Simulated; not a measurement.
## MnNiF5: settings compared

Run with:

```bash
dft run input.yaml --threads 1 --pin off --max-ram 2560MiB --backend cpu --events-out ev --progress --plain --runs-dir out
```

The input file (plane waves):

```yaml
crystal:
  lattice:
    - [0.0, 0.0, 3.50975501]
    - [3.66470147, -3.05996081, 1.754878]
    - [3.66470147, 3.05996081, -1.754878]
  atoms:
    - { symbol: Mn, position: [0.0, 0.0, 0.0] }
    - { symbol: Ni, position: [0.0, 0.5, 0.5] }
    - { symbol: F, position: [0.0, 0.742, 0.742] }
    - { symbol: F, position: [0.0, 0.258, 0.258] }
    - { symbol: F, position: [0.5, 0.5, 0.5] }
    - { symbol: F, position: [0.709, 0.791, 0.209] }
    - { symbol: F, position: [0.291, 0.209, 0.791] }
  symmetry: { tolerance: 0.0003 }
kpoints:
  mp_grid: { grid: [6, 6, 6], shift: [0, 0, 0] }
magnetization:
  spin_polarized: false
scf:
  occupations: { method: fermi_dirac }
hamiltonian:
  pseudopotentials: { kind: paw }
  xc: r2scan
basis:
  ecutwfc: 500
output:
  forces: true
  stress: true
  eigenvalues: true
```

Origin of the cell: a known structure type with other elements, at an estimated volume, so it need not be a known compound.

The smearing width isn't typed, so it takes its default of 0.1 eV.

Output of this run (shortened):

```
Warning: crystal.lattice misses the space group found at crystal.symmetry.tolerance 3.0e-4 in a digit that the deck types, which is why this is a warning: making the lattice exact moves one o […]
Pseudopotentials: kind: paw
Pseudopotential: Mn, paw, valence charge 15, recommended cutoff 500 eV (meta_gga), Mn.paw
Pseudopotential: Ni, paw, valence charge 18, recommended cutoff 500 eV (meta_gga), Ni.paw
Pseudopotential: F, paw, valence charge 7, recommended cutoff 500 eV (meta_gga), F.paw
Functional definition: r2SCAN
  exchange = r2scan_x(k0 = k0, k1 = k1, a1 = a1)
  correlation = r2scan_c
Crystal: 7 atoms, lattice volume = 78.716 Å³
Basis set: ecut = 500 eV, 1989 PW (Γ), exchange–correlation on 108×160×160 points (64 copies of the dense FFT grid, shifted against one another)
Bands: 41, of which v1, the nominal top of the filled ones, is band 34 counted from 1 (33 counted from 0)
[… 12 lines left out …]
Initial density: superposition of atomic densities (neutral atoms: chi_scale 0, normalization atom), corrected by the library's trained network
Functional: x = r2scan, c = r2scan; τ floored in thin density (d = 2e-4 eV/Å³)
SCF iter   1: F=—  HF=-13795.202886 eV  Δρ=2.86e-2  dr2=2.56e-1  dr2_τ=2.91e-1
SCF iter   2: F=—  HF=-13795.438315 eV  Δρ=5.08e-2  dr2=1.57e0  dr2_τ=1.56e-2  recentre
SCF iter   3: F=—  HF=-13795.394399 eV  Δρ=3.14e-2  dr2=7.11e-1  dr2_τ=6.02e-3
SCF iter   4: F=—  HF=-13795.390206 eV  Δρ=2.69e-2  dr2=4.77e-1  dr2_τ=4.92e-3
SCF iter   5: F=—  HF=-13795.379171 eV  Δρ=1.34e-2  dr2=7.12e-2  dr2_τ=9.76e-4
[… 5 lines left out …]
SCF iter  11: F=—  HF=-13795.373535 eV  Δρ=5.22e-4  dr2=1.92e-4  dr2_τ=2.38e-6
SCF iter  12: F=—  HF=-13795.373549 eV  Δρ=2.06e-4  dr2=3.43e-5  dr2_τ=3.09e-7
SCF iter  13: F=—  HF=-13795.373543 eV  Δρ=8.74e-5  dr2=5.22e-6  dr2_τ=5.05e-8
SCF iter  14: F=—  HF=-13795.373543 eV  Δρ=4.90e-5  dr2=1.93e-6  dr2_τ=1.38e-8
SCF iter  15: F=-13795.373543 eV  HF=-13795.373543 eV  Δρ=2.68e-6  dr2=2.18e-9  dr2_τ=3.26e-10
SCF 1 converged in 15 iterations: F = -13795.373543 eV  dr2 = 2.18e-9
SCF converged after 15 iterations
Free energy (F): -13795.373543 eV
Harris-Foulkes:  -13795.373543 eV  (|F-HF|=2.66e-10)
Internal energy: -13795.021732 eV  (E = F + TS)
E sigma→0 (E₀):  -13795.197637 eV
Entropy (-TS):   -0.351811 eV (-50.259 meV/atom)
Fermi energy:    6.850466 eV
--- Per-component energies (eV) ---
  E_band       = -1083.824843
  E_kinetic    = 1619.006827
  E_local      = -10603.492834  (includes V_loc(G=0)·N_el)
  E_nonlocal   = 1255.933857
  E_hartree    = 4324.129055
  E_xc         = -579.763056
  E_vxc        = -849.705701  (∫ρ·V_xc dr)
  E_paw        = -3967.109698  (= ΣΔE_a)
  E_vpaw       = -1213.894585  (= ΣTr[D̂ρ^β])
  E_aug_tail   = 0.005336  (compensation charges beyond the density's cutoff)
  E_vtau       = 60.063191  (kinetic-family band-sum trace: ∫τ·v_τ [+ j·A + Jᵃ·Aᵃ] dr)
  E_ewald      = -5842.991149
  E_core_change = -0.740069  (= ΣΔE_core)
  E_smearing   = -0.351811  (= −TS)
  Σ components = -13795.373543   (vs F -13795.373543, Δ=0.00e0)
--- Forces (eV/Å), atoms counted from 1 ---
  atom   1  Mn     0.000000     0.000000     0.000000
  atom   2  Ni     0.000000     0.000000     0.000000
  atom   3  F      2.578294     0.000000     0.000000
  atom   4  F     -2.578294     0.000000     0.000000
  atom   5  F      0.000000     0.000000     0.000000
  atom   6  F      0.000000    -2.941950     0.000000
  atom   7  F      0.000000     2.941950    -0.000000
  max |Σ_I F_I| component: 4.44e-16 eV/Å
--- Stress (GPa, compression-positive) ---
       11.724783       0.000000       0.000000
        0.000000       8.917237      -0.000000
        0.000000      -0.000000       6.937698
  P = ⅓ Tr σ = 9.1932 GPa (91.932 kbar)
```

The same input was run again with these changes:

1. `accuracy` default → high; `hamiltonian.hubbard` default → { sites: [{ species: Ni, l: d, u_eff: 3.0 }], double_counting: amf }
2. `kpoints.mp_grid.shift` [0, 0, 0] → [0.5, 0.5, 0.5]; `scf.occupations.method` fermi_dirac → gaussian; `scf.occupations.width` default → 0.05
3. `crystal.symmetry` { tolerance: 0.0003 } → { detect: false }
4. `magnetization` { spin_polarized: false } → { spin_polarized: true, spin_orbit: true }; `hamiltonian.pseudopotentials` { kind: paw } → { kind: nc }; `scf.max_iter` default → 75; typed moments: none

```csv
run,end,SCF iterations,P (GPa),max force component (eV/Å),gap on mesh (eV),moment (μB),ΔE(σ→0) (meV/atom)
base,converged,15,9.19,2.942,none,–,0
1,converged,50,9.34,2.483,none,–,–
2,converged,19,8.83,3.021,none,–,1.13
3,converged,16,9.19,2.942,none,–,0.00
4,input refused,0,–,–,–,–,–
```

Energies are compared only where functional, datasets, charge and starting cell are the same.

Caveats of the base run: no spin polarisation, so a magnetic state may lie lower; the k mesh is coarse if the cell is a metal.

Run 2: the k mesh keeps only part of the crystal's symmetry.

The base run ran for 12 s on 1 thread of Intel(R) Xeon(R) 6975P-C (Granite Rapids) (shared host), peak memory 0.69 GiB, from the program's own first density.
